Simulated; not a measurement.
Mn3Ir: collinear spin orders tried at one geometry (relaxed with r²SCAN), each a single point on a coarse k-mesh and not all checked for lower states; spin gives the starting moment in μB.

A:
```yaml
crystal:
  lattice:
    - [3.90694, 0.00000, 0.00000]
    - [0.00000, 3.90694, 0.00000]
    - [0.00000, 0.00000, 7.81388]
  atoms:
    - { symbol: Mn, position: [0.00000, 0.50000, 0.25000], spin: 4.1 }
    - { symbol: Mn, position: [0.50000, 0.50000, 0.00000], spin: 4.1 }
    - { symbol: Mn, position: [0.50000, 0.00000, 0.25000], spin: 4.1 }
    - { symbol: Ir, position: [0.00000, 0.00000, 0.00000], spin: 0.3 }
    - { symbol: Mn, position: [0.00000, 0.50000, 0.75000], spin: -4.1 }
    - { symbol: Mn, position: [0.50000, 0.50000, 0.50000], spin: -4.1 }
    - { symbol: Mn, position: [0.50000, 0.00000, 0.75000], spin: -4.1 }
    - { symbol: Ir, position: [0.00000, 0.00000, 0.50000], spin: -0.3 }
```

B:
```yaml
crystal:
  lattice:
    - [3.90694, 0.00000, 0.00000]
    - [0.00000, 5.52525, 0.00000]
    - [0.00000, 0.00000, 5.52525]
  atoms:
    - { symbol: Mn, position: [0.50000, 0.25000, 0.75000], spin: 4.1 }
    - { symbol: Mn, position: [0.00000, 0.00000, 0.50000], spin: 4.1 }
    - { symbol: Mn, position: [0.50000, 0.75000, 0.75000], spin: 4.1 }
    - { symbol: Ir, position: [0.00000, 0.00000, 0.00000], spin: 0.3 }
    - { symbol: Mn, position: [0.50000, 0.75000, 0.25000], spin: -4.1 }
    - { symbol: Mn, position: [0.00000, 0.50000, 0.00000], spin: -4.1 }
    - { symbol: Mn, position: [0.50000, 0.25000, 0.25000], spin: -4.1 }
    - { symbol: Ir, position: [0.00000, 0.50000, 0.50000], spin: -0.3 }
```

C:
```yaml
crystal:
  lattice:
    - [2.76262, 1.59500, 4.51134]
    - [-2.76262, 1.59500, 4.51134]
    - [0.00000, -3.19000, 4.51134]
  atoms:
    - { symbol: Mn, position: [0.00000, 0.50000, 0.00000], spin: 4.1 }
    - { symbol: Mn, position: [0.50000, 0.00000, 0.00000], spin: 4.1 }
    - { symbol: Mn, position: [0.00000, 0.00000, 0.50000], spin: 4.1 }
    - { symbol: Ir, position: [0.00000, 0.00000, 0.00000], spin: 0.3 }
    - { symbol: Mn, position: [0.50000, 0.00000, 0.50000], spin: -4.1 }
    - { symbol: Mn, position: [0.00000, 0.50000, 0.50000], spin: -4.1 }
    - { symbol: Mn, position: [0.50000, 0.50000, 0.00000], spin: -4.1 }
    - { symbol: Ir, position: [0.50000, 0.50000, 0.50000], spin: -0.3 }
```

D:
```yaml
crystal:
  lattice:
    - [3.90694, 0.00000, 0.00000]
    - [0.00000, 3.90694, 0.00000]
    - [0.00000, 0.00000, 3.90694]
  atoms:
    - { symbol: Mn, position: [0.00000, 0.50000, 0.50000], spin: 4.1 }
    - { symbol: Mn, position: [0.50000, 0.50000, 0.00000], spin: 4.1 }
    - { symbol: Mn, position: [0.50000, 0.00000, 0.50000], spin: 4.1 }
    - { symbol: Ir, position: [0.00000, 0.00000, 0.00000], spin: 0.3 }
```

Problem. Put the candidates in order of energy, lowest first, for r²SCAN in a plane-wave PAW code.

Solution. A (0 meV/atom), B (37 meV/atom), C (78 meV/atom), D (226 meV/atom)

Largest site moments (Löwdin): A 4.09, B 4.06, C 3.97, D 4.09 μB.

Space group Pm-3m (Cu3Au type), spins left aside. The cell was built by filling this structure type with these elements. Mn3Ir is known in this structure, with a noncollinear triangular antiferromagnetic order, which was not tried here. Whether it is the stable phase at ambient conditions was not checked. All four orders were run on the same undistorted cubic lattice; whether a distortion lowers the energy is not shown. The runs shown start from the moments given; the last run of the workflow is antiferromagnetic, chosen from 4 collinear starts compared on coarse meshes (ties went to the first, and starts can fall back to one state), not a proven ground state. For itinerant 3d metals, meta-GGAs of the SCAN family and hybrids are commonly reported to give too large moments. Spin–orbit coupling is left out wherever it is not named.

Potentials: the later of the program's two PAW sets.
